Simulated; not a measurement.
# Does relaxation matter for the field gradients of PbSe with Cu replacing Pb?

Start: a supercell of PbSe (rock salt type, Fm-3m) built from a COD entry, with all atoms left at the host's positions.

```
Cu Pb Se
1.0
     0.00000    9.18195    9.18195
     9.18195    0.00000    9.18195
     9.18195    9.18195    0.00000
Cu Pb Se
1 26 27
Direct
  0.00000 0.00000 0.00000
  0.00000 0.00000 0.33333
  0.00000 0.00000 0.66667
  0.00000 0.33333 0.00000
  0.00000 0.33333 0.33333
  0.00000 0.33333 0.66667
  0.00000 0.66667 0.00000
  0.00000 0.66667 0.33333
  0.00000 0.66667 0.66667
  0.33333 0.00000 0.00000
  0.33333 0.00000 0.33333
  0.33333 0.00000 0.66667
  0.33333 0.33333 0.00000
  0.33333 0.33333 0.33333
  0.33333 0.33333 0.66667
  0.33333 0.66667 0.00000
  0.33333 0.66667 0.33333
  0.33333 0.66667 0.66667
  0.66667 0.00000 0.00000
  0.66667 0.00000 0.33333
  0.66667 0.00000 0.66667
  0.66667 0.33333 0.00000
  0.66667 0.33333 0.33333
  0.66667 0.33333 0.66667
  0.66667 0.66667 0.00000
  0.66667 0.66667 0.33333
  0.66667 0.66667 0.66667
  0.16667 0.16667 0.16667
  0.16667 0.16667 0.50000
  0.16667 0.16667 0.83333
  0.16667 0.50000 0.16667
  0.16667 0.50000 0.50000
  0.16667 0.50000 0.83333
  0.16667 0.83333 0.16667
  0.16667 0.83333 0.50000
  0.16667 0.83333 0.83333
  0.50000 0.16667 0.16667
  0.50000 0.16667 0.50000
  0.50000 0.16667 0.83333
  0.50000 0.50000 0.16667
  0.50000 0.50000 0.50000
  0.50000 0.50000 0.83333
  0.50000 0.83333 0.16667
  0.50000 0.83333 0.50000
  0.50000 0.83333 0.83333
  0.83333 0.16667 0.16667
  0.83333 0.16667 0.50000
  0.83333 0.16667 0.83333
  0.83333 0.50000 0.16667
  0.83333 0.50000 0.50000
  0.83333 0.50000 0.83333
  0.83333 0.83333 0.16667
  0.83333 0.83333 0.50000
  0.83333 0.83333 0.83333
```

Sites (sets of like atoms) are named by element and the number of their first atom in this list.

Computed with an electronic-structure code: DFT, PBE, plane waves and PAW, scalar-relativistic, 420 eV cutoff, Γ-centred 2×2×2 k-points, Fermi–Dirac smearing 0.01 eV, cell charge -1.

The largest force at the start is 0.43 eV/Å. Relaxing the ions at fixed cell moves them by 0.249 Å at most (atom 30, Se) and 0.090 Å rms.

| site | atom | moved (Å) | first shell before | first shell after | V_zz before (10²¹ V/m²) | η before |
| --- | --- | --- | --- | --- | --- | --- |
| Cu | 1 | 0.000 | 6 Se at 3.06 Å | 6 Se at 2.81 Å | 0.00 | – |
| Pb2 | 2 | 0.057 | 6 Se at 3.06 Å | 6 Se at 3.03–3.10 Å | 2.12 | 0.78 |
| Pb5 | 5 | 0.015 | 6 Se at 3.06 Å | 6 Se at 3.05–3.07 Å | 0.057 | 0.00 |
| Pb15 | 15 | 0.068 | 6 Se at 3.06 Å | 6 Se at 3.06–3.24 Å | -4.05 | 0.00 |
| Se28 | 28 | 0.002 | 6 Pb at 3.06 Å | 6 Pb at 3.06–3.07 Å | -0.12 | 0.00 |
| Se30 | 30 | 0.249 | 5 Pb at 3.06 Å, 1 Cu at 3.06 Å | 1 Cu at 2.81 Å, 5 Pb at 3.03–3.24 Å | -1.58 | 0.00 |
| Se32 | 32 | 0.001 | 6 Pb at 3.06 Å | 6 Pb at 3.05–3.10 Å | 0.78 | 0.12 |

(1) How do the gradients change?

Answers

(1) 

| site | atom | V_zz after | η after | change of V_zz |
| --- | --- | --- | --- | --- |
| Cu | 1 | 0.00 | – | 0.00 |
| Pb2 | 2 | -1.82 | 0.53 | – |
| Pb5 | 5 | 0.091 | 0.00 | +0.03 |
| Pb15 | 15 | 4.03 | 0.00 | +8.08 |
| Se28 | 28 | 0.60 | 0.00 | +0.72 |
| Se30 | 30 | -1.89 | 0.00 | -0.31 |
| Se32 | 32 | -2.03 | 0.10 | – |

The largest change of V_zz along a kept axis is on Pb15, from -4.05 to 4.03. In per cent, |V_zz| changes by +20 on Se (all sites that start above 0.5, bar those whose gradient vanishes or changes sign or whose main axis turns by over 40°). V_zz changes sign on Pb15 (same axis), Se28 (same axis). On Pb2, Se32 the largest principal value lies along another axis in the second run, so the two V_zz can't be compared directly. Other sites without a gradient aren't listed.

The defect repeats with the cell of 54 atoms, so it feels its images: sites between two images don't show the values beside a lone defect, and zeros or small values of η there can come from the images' arrangement. A uniform background compensates the cell's charge. Spin–orbit coupling is left out, which by the program's warning shifts gradients at and beside heavy atoms such as Pb by some per cent, and by up to a factor of two. With a gap of 0.4 eV on this mesh, small gradients can still move by 0.1 × 10²¹ V/m² or more as the k-mesh gets denser.
Before: The neighbours have not yet relaxed around the defect (largest force 0.43 eV/Å), so a real crystal will differ.
After: The relaxation keeps the site symmetry m-3m of the start, so the impurity can't leave its site; a start off the site could end lower.

Of two timed runs behind this (inputs of 54 atoms), the shorter took 53 s of wall time and the longer 2.3 min, on 4 threads of Intel Xeon 6975P-C (Granite Rapids). Launch command: `dft run input.yaml --threads 4 --pin off --max-ram 10240MiB --backend cpu --events-out ev --progress --plain --runs-dir out`. The machines were shared, so the times are rough. The program was a development build.
